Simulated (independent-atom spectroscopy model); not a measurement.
# Ion backscattering of AlSiMo₆

Material: AlSiMo₆, density 8.785 g/cm³ (from a DFT-relaxed cell). Calculated for a thin film: kinematic factor at the mean atomic weight, Rutherford cross section in the laboratory frame with L'Ecuyer screening, area = atoms × cross section. Energy loss, isotope splitting and nuclear resonances are left out, resolution is ideal, and atoms about as light as the ion give no peak.

Conditions: 1.5 MeV ⁴He ions, scattering angle 150°.

```
energy (keV)  assignment  relative intensity  kinematic factor  cross section (b/sr)
         859          Al                 1.6            0.5724                 0.429
         878          Si                 1.8            0.5852                 0.499
        1284          Mo               100.0            0.8557                  4.61
```
